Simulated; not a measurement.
## Ga3Sn: what symmetry allows forces and stress to be

```xyz
4
Lattice="4.3124 0.0000 0.0000 0.0000 4.0499 0.0000 0.0000 0.0000 4.3124" Properties=species:S:1:pos:R:3 pbc="T T T"
Ga    0.0000    2.2213    2.1562
Ga    2.1562    0.0000    2.1562
Ga    2.1562    1.8286    0.0000
Sn    0.0000    0.0000    0.0000
```

All numbers below come from DFT PBEsol, scalar-relativistic, plane waves, PAW.

Plane waves to 420 eV, a k mesh through Γ of 8×10×8 on the computed 4-atom cell and Gaussian smearing (0.10 eV); no spin polarisation.

This distorted cell has space group P-4m2, with 8 operations.

Without a calculation: in which directions can each atom feel a force?

A force must be left unchanged by every operation that keeps its atom in place, so it lies in the space that those operations leave fixed. Atoms that the group maps onto each other feel forces of one size.
| atom | site symmetry | operations at the site | equivalent to atom | allowed force (Cartesian) |
| --- | --- | --- | --- | --- |
| Ga1 | 2mm. | 4 | 1 | along (0.00, 1.00, 0.00) |
| Ga2 | -4m2 | 8 | 2 | none |
| Ga3 | 2mm. | 4 | 1 | along (0.00, 1.00, 0.00) |
| Sn4 | -4m2 | 8 | 4 | none |

That leaves 1 independent force component of 12. A relaxation in this cell that keeps the symmetry moves the atoms in these directions alone.

And the stress tensor?

It must be invariant under the point group, which leaves 2 independent components: yz, xz, xy vanish; xx = zz.

Do the computed values obey this?

Yes. Forces (eV/Å):
```
Ga1  0.000 -0.555  0.000
Ga2  0.000  0.000  0.000
Ga3  0.000  0.555  0.000
Sn4  0.000  0.000  0.000
```

Stress (GPa, compression positive, xx yy zz yz xz xy): 4.87 7.08 4.87 0.00 0.00 0.00. The program imposes the same operations on density, forces and stress, so this confirms the analysis and is no independent test of the calculation.

The PBEsol single point behind this (4 atoms in its input) took 11 s (wall time) on one thread (processor not recorded). Launch command: `dft run input.yaml --threads 1 --pin off --max-ram 1331MiB --backend cpu --events-out ev --progress --plain --runs-dir out`. The program was a development build.
